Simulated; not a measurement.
AcPtSi (BaPtSb-type structure)

Method: PBEsol, scalar-relativistic; no spin polarisation; PAW, 600 eV, Γ-centred 8×8×8 mesh, 0.05 eV Gaussian smearing; PAW files: the program's generated set soft_2.

```
Ac Pt Si
1.0
     4.21323    0.00000    0.00000
    -2.10662    3.64877    0.00000
     0.00000    0.00000    4.55213
Ac Pt Si
1 1 1
Direct
  0.00000 0.00000 0.00000
  0.66667 0.33333 0.50000
  0.33333 0.66667 0.50000
```

The structure was built from a prototype; whether the compound forms in it isn't claimed.

The run above is the reference. The same cell was run again with other input settings; several of them aren't fit for production, so the rows show the settings' effect and aren't properties of the material.

```tsv
keys changed	outcome	ΔE (meV/atom)	P (GPa)	gap on the mesh (eV)	cell moment (μB)	largest force component (eV/Å)	SCF iterations	rough core-seconds	new warnings
none (reference)	converged	0.0	0.0	metal	–	0.000	–	–	–
scf.eigensolver.kind: "davidson"	converged	0.0	0.0	metal	–	0.000	9	40	–
scf.algorithm: "density_mixing"; accuracy: "high"	converged	0.0	0.0	metal	–	0.000	12	50	–
```

These changes also left energy (to 0.1 meV/atom), pressure, gap, moment and forces as in the reference: scf.convergence.dr2_threshold: 1e-09; scf.initial_density.chi_scale: 0.0.

ΔE is the energy with the smearing extrapolated to zero. It is left out where the change alters the Hamiltonian or the spin treatment. The varied runs start from atomic densities (corrected by the program's trained start where that serves), with the default search for lower states unless a row changes it.

(1) What happens with these changes: scf.occupations.width: 0.05 → null; scf.occupations.method: "gaussian" → "tetrahedron_uncorrected"?

(2) What happens with these changes: hamiltonian.hubbard: {"sites": [{"species": "Ac", "l": "f", "u_eff": 3.0}], "double_counting": "fll"}?

Answers:

(1) outcome converged, ΔE (meV/atom) 16.9, P (GPa) 0.0, gap on the mesh (eV) metal, largest force component (eV/Å) 0.000, SCF iterations 9, rough core-seconds 40, new warnings band table not solved further.

(2) outcome converged, P (GPa) 1.7, gap on the mesh (eV) metal, largest force component (eV/Å) 0.000, SCF iterations 10, rough core-seconds 50, new warnings filled band counts differ across k points.

Changing scf.eigensolver.kind only steers the path to self-consistency, so the energy stays within 0.5 meV/atom.

1 further run (cut off, refused for memory, with changed atoms or starts, or in doubt) is left out.

Of the reference: Scalar-relativistic only: spin–orbit splittings of the heavy atoms' levels are missing. The cell is a metal with an odd number of electrons, and spin polarisation wasn't tried.
